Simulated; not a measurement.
input.yaml:

```yaml
crystal:
  lattice:
    - [4.0952814239, 0.0, 0.0]
    - [0.0, 4.0952814239, 0.0]
    - [0.0, 0.0, 7.4958458297]
  atoms:
    - { symbol: Th, position: [0.5, 0.0, 0.1691993316] }
    - { symbol: Th, position: [0.0, 0.5, 0.8308006684] }
    - { symbol: O, position: [0.0, 0.0, 0.0] }
    - { symbol: O, position: [0.5, 0.5, 0.0] }
    - { symbol: Te, position: [0.5, 0.0, 0.6326833462] }
    - { symbol: Te, position: [0.0, 0.5, 0.3673166538] }
basis:
  ecutwfc: 420
  ecutrho_ratio: 4
kpoints:
  mp_grid: { grid: [8, 8, 4] }
hamiltonian:
  xc: pbesol
scf:
  occupations: { method: gaussian, width: 0.05 }
output:
  forces: true
  stress: true
  eigenvalues: true
relax:
  f_tol: 0.01
  max_steps: 40
  cell: { stress_tol: 0.1, fix: [volume] }
```

Launched as:
```sh
dft run input.yaml --threads 4 --pin off --max-ram 8192MiB --backend cpu --events-out ev --progress --plain --runs-dir out
```

The start was a prototype's sites filled with these elements; the Crystallography Open Database holds the compound in this structure.

Task: What will the run give?

Result: Energy lowered by 0.0 meV/atom, pressure 0.3 GPa, gap on the mesh zero (metallic) (PBEsol, scalar-relativistic).

Output, machine lines left out:

```
Pseudopotentials: kind: paw
Pseudopotential: Th, paw, valence charge 12, recommended cutoff 420 eV (normal), Th.paw
Pseudopotential: O, paw, valence charge 6, recommended cutoff 420 eV (normal), O.paw
Pseudopotential: Te, paw, valence charge 16, recommended cutoff 420 eV (normal), Te.paw
Crystal: 6 atoms, lattice volume = 125.715 Å³
Basis set: ecut = 420 eV, 2449 PW (Γ), exchange–correlation on 60×60×108 points (8 copies of the dense FFT grid, shifted against one another)
Bands: 41, of which v1, the nominal top of the filled ones, is band 34 counted from 1 (33 counted from 0)
Symmetry: 16 space group operations
Space group: P4/nmm (ITA 129), of the structure as read, at distance tolerance 5.0e-5 Å
k-points: 45 of 256
Initial density: superposition of atomic densities (neutral atoms: chi_scale 0, normalization atom), corrected by the library's trained network
Initial wavefunctions: pseudopotential atomic-orbital guess
Functional: x = pbesol(κ = 0.804, μ = 0.12346), c = pbesol(β = 0.046)
```

SCF trace (energy estimate counted from the last row; the run made several SCF loops, for ionic steps, more bands or searches for a lower state, numbered loop.iteration):
```tsv
iteration	ΔE (eV)	density residual (eV)
1.1	-0.024	1.35e-1
1.2	-1.1e-03	1.86e-2
1.3	1.0e-03	2.34e-3
1.4	1.3e-04	7.13e-5
1.5	1.2e-04	3.43e-6
1.6	1.2e-04	2.56e-7
1.7	1.2e-04	1.21e-8
2.1	2.7e-05	8.68e-4
2.2	1.7e-04	9.55e-5
2.3	2.1e-04	2.62e-5
2.4	2.2e-04	1.54e-6
2.5	2.2e-04	1.09e-7
2.6	2.2e-04	3.93e-9
…	…	…
4.1	-1.9e-05	2.40e-9
4.2	0.000	1.26e-9
4.3	0.000	2.55e-10
4.4	0.000	5.42e-11
```

```
SCF converged after 4 iterations
Free energy (F): -41047.895987 eV
E sigma→0 (E₀):  -41047.895837 eV
Entropy (-TS):   -0.000300 eV (-0.050 meV/atom)
Fermi energy:    14.309658 eV
--- Forces (eV/Å), atoms counted from 1 ---
  atom   1  Th     0.00000000     0.00000000     0.00790718
  atom   2  Th     0.00000000     0.00000000    -0.00790718
  atom   3  O      0.00000000     0.00000000     0.00000000
  atom   4  O      0.00000000     0.00000000     0.00000000
  atom   5  Te     0.00000000     0.00000000     0.00765846
  atom   6  Te     0.00000000     0.00000000    -0.00765846
--- Stress (GPa, compression-positive) ---
        0.321755       0.000000       0.000000
        0.000000       0.321755       0.000000
        0.000000       0.000000       0.303915
  P = ⅓ Tr σ = 0.3158 GPa (3.158 kbar)
--- Relaxed structure (3 steps of the walk, 2 accepted, 1 SCFs on fresh bases) ---
  F+E_penalty+E_count = -41047.89598652 eV   max|allowed force component| = 7.907e-3 eV/Å   (the final SCF, on the basis selected at the relaxed cell)
  cell:  # Å, volume = 125.7153 Å³
    - [4.09676, 0.00000, 0.00000]
    - [0.00000, 4.09676, 0.00000]
    - [0.00000, 0.00000, 7.49045]
  atoms:
    - { symbol: Th, position: [0.5, 0.00000, 0.16949] }
    - { symbol: Th, position: [0.00000, 0.5, 0.83051] }
    - { symbol: O, position: [0.00000, 0.0, 0.00000] }
    - { symbol: O, position: [0.5, 0.5, 0.00000] }
    - { symbol: Te, position: [0.5, 0.00000, 0.63228] }
    - { symbol: Te, position: [0.00000, 0.5, 0.36772] }
```

Cost: 19 s on 4 threads of Arm Neoverse V1 (shared host), peak memory 0.61 GiB.

Spin–orbit coupling, which matters for such heavy elements, is left out.
